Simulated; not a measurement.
NiPt:
```
CELL_PARAMETERS angstrom
      2.70993     0.00000     0.00000
      0.00000     2.70993     0.00000
      0.00000     0.00000     3.57256
ATOMIC_POSITIONS crystal
  Ni 0.50000 0.50000 0.50000
  Pt 0.00000 0.00000 0.00000
```
The run started spin-polarised and ended ferromagnetic.

Relaxed with r²SCAN. Special points in fractions of this cell's reciprocal vectors: Γ (0.000, 0.000, 0.000); X (0.000, 0.500, 0.000); M (0.500, 0.500, 0.000); Z (0.000, 0.000, 0.500); R (0.000, 0.500, 0.500); A (0.500, 0.500, 0.500).

Question: List the band energies nearest the Fermi level at these points for plane-wave PAW r²SCAN.

Answer: In eV from the Fermi level; about four levels below and three above (degenerate sets whole), none deeper than 8.9 eV; … stands for higher levels left out; points with the same levels are listed once.

| k | below | above |
|---|---|---|
| Γ ↑ | -1.53 -0.55 -0.55 -0.50 | 3.17 … |
| X ↑ | -2.38 -2.30 -1.72 -0.02 | 2.26 … |
| M ↑ | -1.13 -0.66 -0.66 -0.49 | 0.62 1.67 1.67 |
| Z ↑ | -2.36 -2.36 -2.12 -1.74 -0.92 | … |
| R ↑ | -0.49 -0.42 -0.37 -0.25 | … |
| A ↑ | -3.52 -3.52 -1.90 -1.59 -1.16 | 0.62 7.29 7.29 |
| Γ ↓ | -2.60 -2.60 -1.78 -1.22 -0.96 | 0.27 0.88 0.88 |
| X ↓ | -1.76 -1.26 -1.06 -0.41 | 0.68 2.61 … |
| M ↓ | -5.20 -5.20 -5.20 -0.49 -0.14 | 0.39 0.99 0.99 |
| Z ↓ | -0.61 -0.61 -0.60 -0.41 | … |
| R ↓ | -1.91 -0.54 -0.38 -0.32 | 0.52 0.57 0.59 |
| A ↓ | -2.00 -2.00 -1.31 -1.29 -0.13 | 1.15 7.65 7.65 |

Space group P4/mmm (L1₀ or tetragonal B2). The first step of the workflow began from a Materials Project structure, measured or hypothetical; the Crystallography Open Database copy checked does not list it. With Ni and Pt taken as one species the cell has the higher symmetry I4/mmm, so it may be an ordered model of a mixed-site phase. Whether it is the stable phase at ambient conditions was not checked. Symmetry was held in the r²SCAN relaxation; whether a distortion lowers the energy is not shown. The final state is ferromagnetic, chosen from 5 collinear starts compared on coarse meshes (ties went to the first, and starts can fall back to one state), not a proven ground state. Other orbital occupations within this spin state were not tried. For itinerant 3d metals, meta-GGAs of the SCAN family and hybrids are commonly reported to give too large moments. Scalar-relativistic: spin–orbit coupling is off unless named, which matters more the heavier the elements.

Potentials: the later of the program's two PAW sets.
